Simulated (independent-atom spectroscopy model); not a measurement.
**Electron backscattering and penetration of Zn₂Ni₁₁O₁₃**

Material: Zn₂Ni₁₁O₁₃, density 6.589 g/cm³ (from a DFT-relaxed cell). Monte Carlo simulation with 6000 electron tracks, free-atom Dirac elastic cross sections and the Joy-Luo stopping power; no straggling, secondaries or channelling.

Beam tilt 30° from the normal.

```
beam (keV)  backscatter coefficient  mean exit energy / beam energy  depth holding 99 % of tracks (nm)  median deposition depth (nm)  radius holding 90 % of exits (nm)
         5                     0.30                            0.68                                130                            41                                 79
         7                     0.30                            0.68                                230                            69                                130
        15                     0.29                            0.68                                790                           250                                490
```

Run: 0.75 s of CPU time on 1 thread of Intel(R) Xeon(R) Processor @ 2.60GHz (shared host), peak memory 0.87 GiB.
